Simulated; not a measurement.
A starting guess for V$_{3}$Si:

```yaml
crystal:
  lattice:
    - [0.00000, 3.11376, 3.11376]
    - [3.11376, 0.00000, 3.11376]
    - [3.11376, 3.11376, 0.00000]
  atoms:
    - { symbol: Si, position: [0.00000, 0.00000, 0.00000] }
    - { symbol: V, position: [0.50000, 0.50000, 0.50000], spin: 2.0 }
    - { symbol: V, position: [0.25000, 0.25000, 0.25000], spin: 2.0 }
    - { symbol: V, position: [0.75000, 0.75000, 0.75000], spin: 2.0 }
```

### Question
What pressure does DFT-PBE with PAW potentials find here?

### Answer
-20.4 GPa.

### Question
Cell and atoms are relaxed under the start's symmetry. What changes?

### Answer
The volume shrinks by 13.9 % and the energy changes by -151 meV/atom; space group Fm-3m. Structure at the end of this first relaxation, on a coarse k-mesh:
```yaml
crystal:
  lattice:
    - [0.00000, 2.96197, 2.96197]
    - [2.96197, 0.00000, 2.96197]
    - [2.96197, 2.96197, 0.00000]
  atoms:
    - { symbol: Si, position: [0.00000, 0.00000, 0.00000] }
    - { symbol: V, position: [0.50000, 0.50000, 0.50000] }
    - { symbol: V, position: [0.25000, 0.25000, 0.25000] }
    - { symbol: V, position: [0.75000, 0.75000, 0.75000] }
```

The cell is a constructed one: a structure type filled with these elements; neither database checked (COD, Materials Project) lists it. COD files the formula under space group No. 223, so this cell is another polymorph or a model. Whether it is the stable phase at ambient conditions was not checked. The cell was relaxed with PBE under the symmetry of its start, which the parallel starting moments on V do not lower; its stability against distortions is not shown here. The runs shown start from the moments given; the last run of the workflow is ferrimagnetic, the only order run, not a proven ground state.

Potentials: the earlier of the program's two PAW sets.
